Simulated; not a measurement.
These are results of DFT PBE, scalar-relativistic, plane waves, PAW, not measurements. Settings: cutoff 420 eV, Γ-centred meshes spaced at most about 0.3 Å⁻¹, and about 0.25 Å⁻¹ or finer for metals (2π included), Gaussian smearing. Collinear spin in cells that started with moments and kept them past the coarse steps, no spin elsewhere.

These are static total energies at zero pressure. All come from trial cells, and lower structures may exist.

Question: Order these relaxed structures of GdRe by energy, lowest first, with the energy over the lowest of them.
A.

```
Gd Re
1.0
     0.00000    2.88802    2.88802
     2.88802    0.00000    2.88802
     2.88802    2.88802    0.00000
Gd Re
1 1
Direct
  0.00000 0.00000 0.00000
  0.50000 0.50000 0.50000
```

B.

```
Gd Re
1.0
     3.45967    0.00000    0.00000
     0.00000    3.45967    0.00000
     0.00000    0.00000    3.45967
Gd Re
1 1
Direct
  0.50000 0.50000 0.50000
  0.00000 0.00000 0.00000
```

C.

```
Gd Re
1.0
     3.15194    0.00000    0.00000
    -1.57597    2.72966    0.00000
     0.00000    0.00000    4.74196
Gd Re
1 1
Direct
  0.66667 0.33333 0.50000
  0.00000 0.00000 0.00000
```

Answer: B (0 meV/atom), C (202 meV/atom), A (748 meV/atom). Forms: B caesium chloride type, Pm-3m, moments up to 6.9 μB; C Gd and Re ordered on hcp sites, P-6m2, moments up to 7.0 μB; A rock salt type, Fm-3m, moments up to 6.9 μB. Counting all near atoms (those within 1.25 times the shortest distance at each site; a plus sign parts nearer from farther groups): B has Gd 8+6, Re 8+6; C has Gd 12, Re 12; A has Gd 6, Re 6. Even the lowest lies +0.59 eV/atom against the elements.

Spin–orbit coupling, which can matter for Re, is left out. The 4f shell of Gd is treated without a Hubbard U, which places its levels poorly. Another magnetic order may lie lower. Cells relaxed within their symmetry can be saddle points. Some structure types and database cells were kept out of the candidates from the start, so a known form may be missing.

Timing: 3 of the runs behind this (PBE cell relaxation; inputs of 2 atoms) needed 59 s to 3.2 min of wall time each, on one thread of Intel Xeon Platinum 8488C (Sapphire Rapids). Launch command: `dft run input.yaml --threads 1 --pin off --max-ram 2560MiB --backend cpu --events-out ev --progress --plain --runs-dir out`. The hosts were shared with other jobs. The program was a development build.
